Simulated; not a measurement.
GeTe (rock salt, Fm-3m) at seven volumes, the unnamed program at the PBE level (PAW), scaled uniformly. One row is withheld.

```tsv
V (Å³/atom)	P (GPa)
24.760	5.68
25.576	3.47
26.392	1.60
27.208	0.00
28.025	?
28.841	-2.52
29.657	-3.50
```

Fit the shown pressures and predict the withheld one.

P = (3/2)B₀(x^(7/2) − x^(5/2))[1 + (3/4)(B′ − 4)(x − 1)] with x = (V₀/V)^(2/3). Least squares on the six rows gives V₀ = 27.209 Å³/atom, B₀ = 49.0 GPa, B′ = 4.36. At V = 28.025, x = 0.9805 and P = -1.36 GPa. The run itself gave -1.36 GPa.

This is a known high-temperature phase of the composition, computed here at zero pressure and temperature. The PBE relaxation kept the symmetry of its start; whether a distortion lowers the energy is not shown. Spin–orbit coupling is left out wherever it is not named.

Potentials: the later of the program's two PAW sets.
